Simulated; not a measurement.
**Data sheet: HfSiO4 (DFT)**

HfSiO4:
```
CELL_PARAMETERS angstrom
     -3.29168     3.29168     2.98348
      3.29168    -3.29168     2.98348
      3.29168     3.29168    -2.98348
ATOMIC_POSITIONS crystal
  Hf 0.00000 0.00000 0.00000
  Hf 0.75000 0.25000 0.50000
  Si 0.25000 0.75000 0.50000
  Si 0.50000 0.50000 0.00000
  O  0.13331 0.31810 0.81522
  O  0.06810 0.75288 0.68478
  O  0.50288 0.31810 0.18478
  O  0.06810 0.38331 0.31522
  O  0.61669 0.93190 0.68478
  O  0.68190 0.86669 0.18478
  O  0.24712 0.93190 0.31522
  O  0.68190 0.49712 0.81522
```

Space group I4_1/amd (No. 141); conventional cell a = 6.5834 Å, b = 6.5834 Å, c = 5.9670 Å, α = 90.00°, β = 90.00°, γ = 90.00°.

Method: DFT-PBEsol with PAW potentials. Geometry: relaxed at this level of theory. Other levels are named where they apply.

Cell and energy:

| Item | Value |
|---|---|
| Volume per atom | 10.78 Å³ |
| Density | 6.95 g/cm³ |
| Formation energy from the elements (no fitted shifts) | -3.20 eV/atom |

Electronic structure:

| Quantity | Result |
|---|---|
| Band gap | 5.37 eV (indirect) |
| Valence-band maximum | on the Γ–Z line, 14 % of the way from Γ |
| Conduction-band minimum | off the standard path, at k = (0.250, 0.255, 0.188) in fractions of the reciprocal vectors |
| Smallest direct gap on the standard path | 5.73 eV |
| Hole effective mass with spin–orbit coupling | 1.7, 1.7, 8.8 mₑ (principal values) |
| HSE06 gap on the PBEsol cell | 7.29 eV |
| Gap with spin–orbit coupling | 5.37 eV |

Mechanics:

| Property | Result |
|---|---|
| Bulk modulus (Birch–Murnaghan fit) | 224 GPa |
| Pressure derivative B′ | 5.0 |
| Elastic constants (relaxed ions, GPa) | C11 = 428, C12 = 69.4, C13 = 151, C33 = 484, C44 = 109, C66 = 49.6 |
| Mechanical stability | stable (all eigenvalues of C positive) |
| Hill bulk and shear moduli | 229 and 108 GPa |
| Young's modulus | 280 GPa |
| Poisson's ratio | 0.30 |
| Debye temperature from the elastic constants | 593 K |

Dielectric response:

| Item | Value |
|---|---|
| Electronic dielectric constant ε∞ (DFPT) | 3.92 (xx = yy), 4.16 (zz) |
| Static dielectric constant ε0 (ions relaxed, cell fixed) | 12.0 (xx = yy), 12.0 (zz) |
| Born charges (a third of the trace) | Hf +5.07, Si +3.56, O -2.16 e |

Phonons:

| Item | Result |
|---|---|
| Highest zone-centre frequency (without LO–TO term) | 1007 cm^-1 |
| Zone-centre stability | no imaginary mode at Γ |
| Dynamical stability on the path | stable (no imaginary branch) |
| Zero-point energy | 85.7 meV/atom |
| Vibrational entropy at 300 K | 15.7 J/(K·mol of atoms) |

Symmetry was held in the PBEsol relaxation. The run is not spin-polarised. The references are the lowest solids computed at this level, not always the standard phases (solids in place of the gases). Scalar-relativistic: spin–orbit coupling is off unless named, which matters more the heavier the elements.

Potentials: the earlier of the program's two PAW sets. The files were generated under PBE; for other functionals the program regenerates the frozen cores, and for LDA and PBEsol the local potential too.
